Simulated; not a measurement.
Is this Hf2NbF stable against decomposition?

Method: DFT PBE, scalar-relativistic, plane waves, PAW. Settings: cutoff 420 eV, Γ-centred meshes spaced at most about 0.3 Å⁻¹, and about 0.25 Å⁻¹ or finer for metals (2π included), Gaussian smearing. No spin polarisation.

Energies over the elements count from the elements' standard structures at the same level (F₂ as a molecule), with no fitted energy shifts.

All energies are static (0 K, no zero-point motion). Spin–orbit coupling, which can matter for Hf, is left out. A magnetic state wasn't ruled out in cells without spin, among them Hf2NbF Pmmm.


The candidate was reached from: LiAgO2 type (Pmmm).

```cif
data_structure
_symmetry_space_group_name_H-M 'Pmmm'
_symmetry_Int_Tables_number 47
_cell_length_a 2.8738
_cell_length_b 4.3777
_cell_length_c 6.9390
_cell_angle_alpha 90.000
_cell_angle_beta 90.000
_cell_angle_gamma 90.000
_cell_volume 87.30
loop_
_atom_site_label
_atom_site_type_symbol
_atom_site_symmetry_multiplicity
_atom_site_Wyckoff_symbol
_atom_site_fract_x
_atom_site_fract_y
_atom_site_fract_z
_atom_site_occupancy
Hf1 Hf 2 r 0.00000 0.50000 0.22853 1
Nb1 Nb 1 a 0.00000 0.00000 0.00000 1
F1 F 1 h 0.50000 0.50000 0.50000 1
```

Q: Is it stable, and against what?

A: Not stable. Its formation energy is -0.302 eV/atom. The lowest competing mixture at this composition is this:

```tsv
phase	space group	source	share of atoms	ΔE_f (eV/atom)
Hf	-	element	0.4375	-0.0012
Nb	-	element	0.2500	0.000
HfF4	C2/c (No. 15)	Materials Project	0.3125	-3.710
```

The lowest database cell of Hf (-0.0012) lies slightly below the reference, hence the non-zero entry.

The mixture lies at -1.160 eV/atom, and the candidate lies at least 0.86 eV/atom above it. The candidate matches no cell in the subsets of the Crystallography Open Database and the Materials Project at hand. A phase this far over the hull is unlikely to be made.
